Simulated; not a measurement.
Y2N (anti-CdI2 type), relaxed with PBEsol (plane waves, PAW): a = 3.464 Å, b = 3.464 Å, c = 5.929 Å, α = 90.00°, β = 90.00°, γ = 120.00°.

| Quantity | Value |
|---|---|
| ΔH_f (eV/atom) | -1.16 |
| B₀ by P(V) fit (GPa) | 75.6 |

**Question.** The same phase is relaxed and computed with r²SCAN in the same code. What are the cell and these values now?

**Answer.** a = 3.5152 Å, b = 3.5152 Å, c = 5.9625 Å, α = 90.00°, β = 90.00°, γ = 120.00°.

- ΔH_f (eV/atom) = -1.20
- B₀ by P(V) fit (GPa) = 77.3

Constructed cells (a structure type filled with these elements, in neither database checked): Y2N, anti-CdI2 type. All cells were relaxed under the symmetry of their starts (and spin orders); stability against distortions was not tested throughout. Named crystals with no word on spin ran without spin polarisation. Scalar-relativistic: spin–orbit coupling is off unless named, which matters more the heavier the elements.

Potentials: the earlier of the program's two PAW sets. The files were generated under PBE; for other functionals the program regenerates the frozen cores, and for LDA and PBEsol the local potential too.

The program is a plane-wave DFT code.

Formation energies count from the lowest solids of the elements computed at the same level, not from gases.
